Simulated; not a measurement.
KNbO3 (cubic perovskite)

```yaml
crystal:
  lattice:
    - [4.02662, 0.00000, 0.00000]
    - [0.00000, 4.02662, 0.00000]
    - [0.00000, 0.00000, 4.02662]
  atoms:
    - { symbol: K, position: [0.00000, 0.00000, 0.00000] }
    - { symbol: Nb, position: [0.50000, 0.50000, 0.50000] }
    - { symbol: O, position: [0.00000, 0.50000, 0.50000] }
    - { symbol: O, position: [0.50000, 0.50000, 0.00000] }
    - { symbol: O, position: [0.50000, 0.00000, 0.50000] }
```

The slice is a {100} plane (indices of the conventional cell) through the point (0.500, 0.000, 0.500) (fractional), spanned by u = [100] and v = [010] in vectors of this cell: u (4.03 Å) and v (4.03 Å, at 90° to u). It covers one period; positions are fractions (u, v).

Computed with PBE (plane waves to 420 eV, PAW, scalar-relativistic). k mesh 8×8×8. Inside the PAW spheres the values are not all-electron values, and peaks at nuclei hang on which shells count as valence. KNbO3 is run without spin polarisation. KNbO3 was relaxed with its symmetry unable to fall. The PAW data are the program's earlier set. This is a high-temperature form of KNbO3.

Around which element is the density of the lowest conduction band (whole band as if filled, smooth part) largest on this plane?

Nb. Mean over a disc round each atom, of radius 0.45 times the shortest bond: Nb 0.098, O 0.022 e/Å³.

Around which element is the density of the highest valence band (whole band, smooth part) largest on this plane?

O. Mean over a disc round each atom, of radius 0.45 times the shortest bond: O 0.103, Nb 0.004 e/Å³.

What is the ELF at the density minimum of the shortest Nb–O line in this plane (2.01 Å)?

0.2.

Sketch the valence electron density on this plane as a map.


```
|@@@%#*+=-:.       .:-=+*#%@@|
|@@%%#*+=-:..     ..:-=+*#%%@|
|%%%#*+=--:...   ...:--=+*#%%|
|###**+=-::.........::-=+**##|
|****+==-:::::::::::::-==+***|
|**++==--:::-------:::--==++*|
|**++==------=====------==++*|
|***++==--===+++++===--==++**|
|###**+====++*****++====+**##|
|%%%#**+==+**#####**+==+**#%%|
|@%%%#*+++**#%%%%%#**+++*#%%%|
|@@@%%#*++*#%%@@@%%#*++*#%%@@|
|%@@%%#****#%@@@@@%#****#%%@@|
|%%@@%#****#%@@@@@%#****#%@@%|
|%@@%%#****#%@@@@@%#****#%%@@|
|@@@%%#*++*#%%@@@%%#*++*#%%@@|
|@%%%#*+++**#%%%%%#**+++*#%%%|
|%%%#**+==+**#####**+==+**#%%|
|###**+====++*****++====+**##|
|***++==--===+++++===--==++**|
|**++==------=====------==++*|
|**++==--:::-------:::--==++*|
|****+==-:::::::::::::-==+***|
|###**+=-::.........::-=+**##|
|%%%#*+=--:...   ...:--=+*#%%|
|@@%%#*+=-:..     ..:-=+*#%%@|
|@@@%#*+=-:.       .:-=+*#%@@|
|@@@%#*+=-:.       .:-=+*#%@@|
```
Scale: ten equal steps from -1.70 (start of ' ') to 0.94 (end of '@'), in the order ' .:-=+*#%@'. Values: log₁₀ of the valence density in e/Å³. The map has 28 points along u (one character each, u = 0 at the left) and 28 along v (v = 0 in the bottom row). The scale is logarithmic, as a density can span decades between atoms and voids.
